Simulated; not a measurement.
FGe2:
```
FGe2
1.0
    4.06178     0.00000     0.00000
   -2.03089     3.51761     0.00000
    0.00000     0.00000    41.00000
Ge F
4 2
Direct
  0.66667   0.33333   0.45242
  0.00000   0.00000   0.47013
  0.00000   0.00000   0.52987
  0.33333   0.66667   0.54758
  0.66667   0.33333   0.41009
  0.33333   0.66667   0.58991
```
Free-standing layer in the xy plane with vacuum along z and no interaction between images.

Relaxed with r²SCAN+D4. Special points in fractions of this cell's reciprocal vectors: Γ (0.000, 0.000, 0.000); M (0.500, 0.000, 0.000); K (0.333, 0.333, 0.000).

**Question.** List the band energies nearest the valence-band maximum at these points for r²SCAN+D4 with spin–orbit coupling in a plane-wave PAW code.

**Answer.** In eV from the valence-band maximum; about four levels below and three above (degenerate sets whole), none deeper than 8.9 eV; points with the same levels are listed once.

```tsv
k	below	above
Γ	-0.18 -0.18 0.00 0.00	0.37 0.37 0.86 0.86
M	-2.14 -2.14 -1.43 -1.43	1.28 1.28 1.32 1.32
K	-3.28 -3.28 -1.90 -1.90	3.18 3.18 3.18 3.18
```

Space group P-3m1 (diamond (111) sheet of 2 bilayers). The layer was typed in or built on a layer type; whether it exists free-standing was not checked. The cell was relaxed with r²SCAN+D4 under the symmetry of its start; whether a distortion lowers the energy is not shown.

Potentials: the later of the program's two PAW sets.
